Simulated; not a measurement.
ScCuO2 in space group R-3m (No. 166; Sc on 3b, Cu on 3a, O on 6c), plane-wave PAW PBE. The conduction-band minimum lies at L, with 3 equivalent valleys. Second derivatives d²E/dk² of the lowest band at one valley (eV·Å²), along Cartesian directions:

| direction | d²E/dk² |
|---|---|
| [100] | 7.449 |
| [010] | 15.31 |
| [001] | 9.395 |
| [110] | 11.38 |
| [101] | 8.423 |
| [011] | 4.105 |

Find the principal effective masses, the density-of-states mass and the conductivity mass.

Off-diagonal terms follow from H_xy = H[110] − (H_xx + H_yy)/2, and m*/mₑ = 7.620 eV·Å² over each eigenvalue: 0.36, 1.0, 2.1. One valley's DOS mass (m₁m₂m₃)^(1/3) = 0.92, conductivity mass 3/(Σ 1/mᵢ) = 0.71 mₑ.

What effective density of states Nc follows at 300 K for parabolic valleys?

Nc = 2.509e19 × 3 × (0.92)^(3/2) ≈ 6.6e19 cm⁻³.

The first step of the workflow began from a Materials Project structure, measured or hypothetical; the Crystallography Open Database files this formula in space group No. 166, but the cells were not matched. Its standing as an ambient phase is unchecked. The cell was relaxed with PBE under the symmetry of its start; whether a distortion lowers the energy is not shown. The run is not spin-polarised. No Hubbard U is applied.

Potentials: the later of the program's two PAW sets.

Edges and masses are those of Kohn–Sham bands, whose gap is no quasiparticle gap.
